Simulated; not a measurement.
AuI (P4_2/ncm), relaxed with r²SCAN+D4 (plane waves, PAW): a = 4.313 Å, b = 4.313 Å, c = 14.125 Å, α = 90.00°, β = 90.00°, γ = 90.00°.

- gap (eV): 1.76
- ΔH_f (eV/atom): -0.05

Question: The same phase is relaxed and computed with PBE in the same code. What are the cell and these values now?

Answer: a = b = 4.605 Å, c = 14.746 Å, α = β = γ = 90.00°.

- gap (eV) = 2.09
- ΔH_f (eV/atom) = -0.07

Relaxed far from the usual cell of the phase: AuI, P4_2/ncm (Au on 4c, I on 4e) with PBE. Standing as an ambient phase not checked: AuI, P4_2/ncm (Au on 4c, I on 4e). Weakly bound layers, chains or molecules computed without a dispersion correction, so cells and soft constants are ill determined: AuI, P4_2/ncm (Au on 4c, I on 4e) with PBE. All cells were relaxed under the symmetry of their starts (and spin orders); stability against distortions was not tested throughout. Scalar-relativistic: spin–orbit coupling is off unless named, which matters more the heavier the elements.

Potentials: the later of the program's two PAW sets.

The program is a plane-wave DFT code.

Formation energies count from the lowest solids of the elements computed at the same level, not from gases.
